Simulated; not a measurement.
The relaxed structure here is a generated cell of ZnSiP2: the first start was made by placing the elements on the sites of a structure type, and the end was not matched to a known phase here, so it may be hypothetical.

The end point of a relaxation of ZnSiP2. All values below come from PBEsol (plane waves to 420 eV, PAW, scalar-relativistic).

```cif
data_P4Si2Zn2
_chemical_formula_sum 'Zn2 P4 Si2'
_space_group_name_H-M_alt 'P 1'
_space_group_IT_number 1
_cell_length_a 3.71682
_cell_length_b 3.71682
_cell_length_c 11.98650
_cell_angle_alpha 90.000
_cell_angle_beta 90.000
_cell_angle_gamma 127.606
loop_
_space_group_symop_operation_xyz
  'x, y, z'
loop_
_atom_site_label
_atom_site_type_symbol
_atom_site_fract_x
_atom_site_fract_y
_atom_site_fract_z
_atom_site_occupancy
Zn1 Zn 0.76838 0.23162 0.23424 1
Zn2 Zn 0.23162 0.76838 0.73424 1
P1 P 0.72813 0.27187 0.89413 1
P2 P 0.27187 0.72813 0.39413 1
P3 P 0.47775 0.52225 0.12896 1
P4 P 0.52225 0.47775 0.62896 1
Si1 Si 0.02976 0.97024 0.99267 1
Si2 Si 0.97024 0.02976 0.49267 1
```

### Question
Find the space group and the Wyckoff positions (tolerance 0.01 Å).

### Answer
Space group Cmc2₁ (No. 36); a = 3.282 Å, b = 6.670 Å, c = 11.987 Å, α = 90.00°, β = 90.00°, γ = 90.00°

```tsv
atom	site	symmetry	x	y	z
Zn	4a	m..	0.0000	0.2316	0.7658
P	4a	m..	0.0000	0.2719	0.1059
P	4a	m..	0.0000	0.4778	0.3710
Si	4a	m..	0.0000	0.0298	0.5073
```

### Question
Give the shortest distances between elements (the closest pairs, up to five, under 3.6 Å).

### Answer
P–Zn 2.31 Å; P–Si 2.33 Å; P–P 3.27 Å; Zn–Zn 3.28 Å; Si–Si 3.28 Å.

```json
{
  "volume_per_atom": "16.40 Å³",
  "density": "3.94 g/cm³",
  "band_gap": "zero (metallic)",
  "Density of states at the Fermi level": "about 0.36 states/eV/atom (0.05 eV Fermi–Dirac broadening, 16×16×4 k-mesh)"
}
```

No spin polarisation in the result.

The run could not lose the symmetry of its start: the end is stationary, and may be a saddle point rather than a minimum.

It was reached from a disturbed copy of a P6₃/mmc (No. 194) cell, against which it lies -0.07 eV/atom.
